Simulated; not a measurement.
Given:

MgO:
```
CELL_PARAMETERS angstrom
      2.62511     0.00000     0.00000
      0.00000     2.62511     0.00000
      0.00000     0.00000     2.62511
ATOMIC_POSITIONS crystal
  Mg 0.00000 0.00000 0.00000
  O  0.50000 0.50000 0.50000
```

This is the r²SCAN-relaxed structure.

**Question.** All from plane-wave PAW r²SCAN, unless another level is named. Estimate the Bader charges.

**Answer.** Mg +1.73, O -1.73 e.

Space group Pm-3m (CsCl type). This is a known high-pressure phase of the composition, computed here at zero pressure and temperature. Symmetry was held in the r²SCAN relaxation. At this level the phase is mechanically unstable.

Potentials: the earlier of the program's two PAW sets. The files were generated under PBE; for other functionals the program regenerates the frozen cores, and for LDA and PBEsol the local potential too.
